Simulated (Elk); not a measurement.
**Polar Kerr spectrum of MnZn (P-6m2)**

```
CELL_PARAMETERS angstrom
2.64149 0.00000 0.00000
-1.32075 2.28760 0.00000
0.00000 0.00000 4.40095
ATOMIC_POSITIONS crystal
Mn 0.66667 0.33333 0.50000
Zn 0.33333 0.66667 0.00000
```

The geometry is a structure from the Materials Project, held fixed and not relaxed.

Functional, mesh and filling: LDA, 15×15×8 k mesh, Fermi–Dirac smearing of 0.08 eV. Elk is version 11.2.3 with local patches, all-electron APW+lo. Site moments are integrated in spheres about the atoms. Seed fields start moments on Mn1↑.

Spin–orbit coupling is on, with moments along z. The ground state is converged again, to looser thresholds, on a 22×22×12 mesh, where the moments are read and the optical conductivity of independent particles is summed with a Lorentzian width of 0.4 eV and a Drude term of the same width. θ + iε = −σxy/(σxx √(1 + 4πiσxx/ω)) for light along z, polarised along x, and the spin magnetisation along +z, which has the majority spins' angular momentum along −z.

| ħω (eV) | rotation θ (°) | ellipticity ε (°) | Re σxx (10¹⁵ s⁻¹) | ω Im σxy (10³⁰ s⁻²) |
| --- | --- | --- | --- | --- |
| 0.40 | -0.041 | +0.052 | 6.75 | +0.023 |
| 0.60 | -0.070 | +0.063 | 5.96 | +0.045 |
| 0.80 | -0.099 | +0.058 | 5.62 | +0.072 |
| 1.00 | -0.120 | +0.040 | 5.44 | +0.101 |
| 1.20 | -0.125 | +0.017 | 5.29 | +0.118 |
| 1.40 | -0.120 | +0.008 | 5.14 | +0.120 |
| 1.60 | -0.124 | +0.005 | 5.01 | +0.127 |
| 1.80 | -0.132 | -0.003 | 4.94 | +0.141 |
| 2.00 | -0.140 | -0.017 | 4.93 | +0.161 |
| 2.20 | -0.143 | -0.036 | 4.94 | +0.183 |
| 2.39 | -0.139 | -0.058 | 4.99 | +0.201 |
| 2.59 | -0.125 | -0.079 | 5.06 | +0.211 |
| 2.79 | -0.102 | -0.091 | 5.15 | +0.204 |
| 2.99 | -0.082 | -0.087 | 5.31 | +0.190 |
| 3.19 | -0.074 | -0.081 | 5.54 | +0.193 |
| 3.39 | -0.068 | -0.082 | 5.81 | +0.204 |
| 3.59 | -0.062 | -0.084 | 6.10 | +0.214 |
| 3.79 | -0.052 | -0.088 | 6.32 | +0.213 |
| 3.99 | -0.039 | -0.091 | 6.41 | +0.187 |
| 4.19 | -0.022 | -0.093 | 6.38 | +0.134 |
| 4.39 | +0.003 | -0.082 | 6.33 | +0.048 |
| 4.59 | +0.016 | -0.057 | 6.31 | -0.019 |
| 4.79 | +0.013 | -0.036 | 6.09 | -0.036 |
| 4.99 | +0.005 | -0.023 | 5.65 | -0.021 |
| 5.19 | -0.001 | -0.017 | 5.14 | -0.006 |
| 5.39 | -0.005 | -0.013 | 4.63 | +0.003 |
| 5.59 | -0.007 | -0.009 | 4.21 | +0.009 |
| 5.79 | -0.008 | -0.006 | 3.89 | +0.013 |
| 5.99 | -0.007 | -0.001 | 3.63 | +0.014 |
| 6.19 | -0.008 | +0.008 | 3.39 | +0.022 |
| 6.39 | -0.013 | +0.015 | 3.23 | +0.035 |
| 6.59 | -0.018 | +0.021 | 3.16 | +0.046 |
| 6.78 | -0.023 | +0.026 | 3.13 | +0.056 |
| 6.98 | -0.028 | +0.033 | 3.09 | +0.068 |

Task: What spin and orbital moments go with this spectrum?

Result: Site moments (μB): Mn1 2.15, Zn2 -0.03. Cell moment 2.18 μB. Orbital moments in the spheres (μB, signed like the spin moments): Mn1 +0.011, Zn2 0.000.

Elk makes no search for lower states. An unnamed-code run of the same cell ends with similar spin moments, but no second code checked the orbital moments or the optical spectrum, which moves with the basis, the empty states and the mesh. These are results for the start and cell typed. The real compound can order otherwise, in a larger cell, or not at all, since semilocal functionals at zero temperature often overstate magnetism.

Time and hardware: the Elk run behind this (2 atoms in its input) took 15 min on 2 threads of Arm Neoverse V1. Command: `OMP_NUM_THREADS=2 elk`. The host was shared with other jobs.
